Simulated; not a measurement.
Ta2BN:
```xyz
4
Lattice="1.5852 0.9152 5.2299 -1.5852 0.9152 5.2299 0.0000 -1.8304 5.2299" Properties=species:S:1:pos:R:3 pbc="T T T"
Ta     0.0000     0.0000    11.7112
Ta     0.0000     0.0000     3.9785
N      0.0000     0.0000     7.8448
B      0.0000     0.0000     0.0000
```

Relaxed with r²SCAN.

Map the valence electron density (e/Å³), cut off at 3 on the plane through (0.500, 0.500, 0.500) spanned by u = [1, -1, 0] and v = [1, 1, -1] in lattice vectors, from r²SCAN (plane waves, PAW).

x is the fraction of u, y of v (the angle between them is 90°; rows are the nearest grid lines); atoms in the plane: Ta at (0.50, 0.74), Ta at (0.50, 0.26), N at (0.00, 0.00), B at (0.00, 0.50).
```
y \ x   0.000  0.0625  0.188  0.250  0.375  0.438  0.562  0.625  0.750  0.812  0.938   1.00
------  -----  ------  -----  -----  -----  -----  -----  -----  -----  -----  -----  -----
1.00     3.00    3.00   1.66  0.828  0.266  0.188  0.188  0.266  0.828   1.66   3.00   3.00
0.938    2.95    2.67   1.11  0.646  0.285  0.237  0.237  0.285  0.646   1.11   2.67   2.95
0.844   0.439   0.426  0.416  0.579   1.97   2.78   2.78   1.97  0.579  0.416  0.426  0.439
0.781   0.228   0.236  0.510   1.33   3.00   3.00   3.00   3.00   1.33  0.510  0.236  0.228
0.688   0.352   0.358  0.553   1.13   3.00   3.00   3.00   3.00   1.13  0.553  0.358  0.352
0.625   0.595   0.587  0.544  0.595   1.23   1.72   1.72   1.23  0.595  0.544  0.587  0.595
0.531   0.516   0.633  0.725  0.591  0.379  0.331  0.331  0.379  0.591  0.725  0.633  0.516
0.469   0.516   0.633  0.725  0.591  0.379  0.331  0.331  0.379  0.591  0.725  0.633  0.516
0.375   0.595   0.587  0.544  0.595   1.23   1.72   1.72   1.23  0.595  0.544  0.587  0.595
0.312   0.352   0.358  0.553   1.13   3.00   3.00   3.00   3.00   1.13  0.553  0.358  0.352
0.219   0.228   0.236  0.510   1.33   3.00   3.00   3.00   3.00   1.33  0.510  0.236  0.228
0.156   0.439   0.426  0.416  0.579   1.97   2.78   2.78   1.97  0.579  0.416  0.426  0.439
0.0625   2.95    2.67   1.11  0.646  0.285  0.237  0.237  0.285  0.646   1.11   2.67   2.95
0.000    3.00    3.00   1.66  0.828  0.266  0.188  0.188  0.266  0.828   1.66   3.00   3.00
```

The density is the valence pseudo-density with augmentation charge, so density and ELF within about 1 Å of a nucleus are not all-electron values.

Space group R-3m. The start of the workflow was typed in or built on a structure type; neither database checked (COD, Materials Project) lists it. Its standing as an ambient phase is unchecked. The cell was relaxed with r²SCAN under the symmetry of its start; whether a distortion lowers the energy is not shown. The run is not spin-polarised. Spin–orbit coupling is left out wherever it is not named.

Potentials: the earlier of the program's two PAW sets. The files were generated under PBE; for other functionals the program regenerates the frozen cores, and for LDA and PBEsol the local potential too.
